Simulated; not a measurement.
AcP (CrB-type structure)

Method: PBE, scalar-relativistic; no spin polarisation; PAW, 600 eV, 8×8×8 k-mesh, Gaussian smearing of 0.05 eV; PAW files: the program's generated set soft_2.

```cif
data_structure
_symmetry_space_group_name_H-M 'Cmcm'
_symmetry_Int_Tables_number 63
_cell_length_a 4.1430
_cell_length_b 11.9995
_cell_length_c 4.7129
_cell_angle_alpha 90.000
_cell_angle_beta 90.000
_cell_angle_gamma 90.000
_cell_volume 234.30
loop_
_atom_site_label
_atom_site_type_symbol
_atom_site_symmetry_multiplicity
_atom_site_Wyckoff_symbol
_atom_site_fract_x
_atom_site_fract_y
_atom_site_fract_z
_atom_site_occupancy
Ac1 Ac 4 c 0.50000 0.62498 0.25000 1
P1 P 4 c 0.50000 0.87817 0.25000 1
```

This is a trial structure made by placing the elements on a prototype's sites, so it needn't be the stable form.

The cell above was scaled in volume, and shape and atoms were relaxed at each volume within its symmetry. Energies are counted from the cell above.

Cell and atoms are those of this level's equilibrium.

| V (Å³/atom) | ΔE (meV/atom) | P (GPa) | gap on the mesh (eV) |
| --- | --- | --- | --- |
| 27.68 | 16.3 | 3.4 | metal |
| 28.12 | 8.4 | 2.4 | metal |
| 28.70 | 2.1 | 1.1 | metal |
| 29.29 | 0.0 | 0.1 | metal |
| 29.87 | 1.5 | -0.9 | metal |
| 30.46 | 6.1 | -1.6 | metal |
| 31.34 | 17.2 | -2.5 | metal |
| 32.22 | 31.4 | -2.8 | 0.09 |

(1) Can a bulk modulus be trusted from these points?

Answer:

(1) No. The energies are smooth (scatter 0.10 meV/atom), but the fit's B0′ of 9.3 is out of the usual range: the curve is too flat or too lopsided over this range, or mesh noise enters, and a third-order form can't fix it.

No spin–orbit coupling, a notable omission for heavy elements.

Wall times with 4 atoms in the input, where recorded: PBE single point, 2.1 min; PBE fixed-volume relaxation (7 runs), 82 s to 2.3 min each. They ran on 2 threads of Arm Neoverse V1. Launch command: `dft run input.yaml --threads 2 --pin off --max-ram 3072MiB --backend cpu --events-out ev --progress --plain --runs-dir out`. The times give a sense of scale, and aren't a controlled comparison. The hosts were shared with other jobs. The program was a development build.
